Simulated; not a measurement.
Input:

CoCl$_{2}$:
```cif
data_Cl2Co
_chemical_formula_sum 'Co1 Cl2'
_space_group_name_H-M_alt 'P 1'
_space_group_IT_number 1
_cell_length_a 6.13338
_cell_length_b 6.13338
_cell_length_c 6.13338
_cell_angle_alpha 33.495
_cell_angle_beta 33.495
_cell_angle_gamma 33.495
loop_
_space_group_symop_operation_xyz
  'x, y, z'
loop_
_atom_site_label
_atom_site_type_symbol
_atom_site_fract_x
_atom_site_fract_y
_atom_site_fract_z
_atom_site_occupancy
Co1 Co 0.00000 0.00000 0.00000 1
Cl1 Cl 0.74280 0.74280 0.74280 1
Cl2 Cl 0.25720 0.25720 0.25720 1
```
The run is spin-polarised.

This is the r²SCAN+D4-relaxed structure.

**Question.** All from DFT-r²SCAN+D4 with PAW potentials, unless another level is named. Predict the net moment.

**Answer.** 1.00 μB per atom.

**Question.** Give the Bader charges.

**Answer.** Co +1.22, Cl -0.61 e.

Space group R-3m. The workflow started from a Materials Project entry (that database holds measured and hypothetical structures alike); the Crystallography Open Database files this formula in space group No. 166, but the cells were not matched. Whether it is the stable phase at ambient conditions was not checked. The cell was relaxed with r²SCAN+D4 under the symmetry of its start; its stability against distortions is not shown here. Spin order of the final state: ferromagnetic, chosen from 4 collinear starts compared on coarse meshes (ties went to the first, and starts can fall back to one state), not a proven ground state. Other orbital occupations within this spin state were not tried. No Hubbard U is applied.

Potentials: the earlier of the program's two PAW sets. The files were generated under PBE; for other functionals the program regenerates the frozen cores, and for LDA and PBEsol the local potential too.
